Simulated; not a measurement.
ScAu (CsCl type, Pm-3m) under volume change, PBEsol in a plane-wave PAW code, scaled uniformly.

```
V (Å³/atom)  E − E(relaxed) (meV/atom)  P (GPa)
-----------  -------------------------  -------
17.211                            66.7    13.66
17.779                            27.9     8.34
18.346                             6.6     3.83
18.914                             0.0     0.00
19.481                               …        …
20.048                            22.4    -6.00
20.616                               …        …
```

**Question.** Fill in the missing entries.

**Answer.** 
- 20.616, E − E(relaxed) (meV/atom): 47.9
- 20.616, P (GPa): -8.32
- 19.481, E − E(relaxed) (meV/atom): 5.9
- 19.481, P (GPa): -3.25

**Question.** What does a third-order Birch–Murnaghan fit give for V₀, B₀ and B′?

**Answer.** V₀ = 18.91 Å³/atom, B₀ = 117 GPa, B′ = 4.5.

The workflow started from a Materials Project entry (that database holds measured and hypothetical structures alike); the Crystallography Open Database files this formula in space group No. 221, but the cells were not matched. Its standing as an ambient phase is unchecked. The PBEsol relaxation kept the symmetry of its start; of distortions, only those at the zone centre were tested. No spin polarisation was allowed. Scalar-relativistic: spin–orbit coupling is off unless named, which matters more the heavier the elements.

Potentials: the later of the program's two PAW sets.
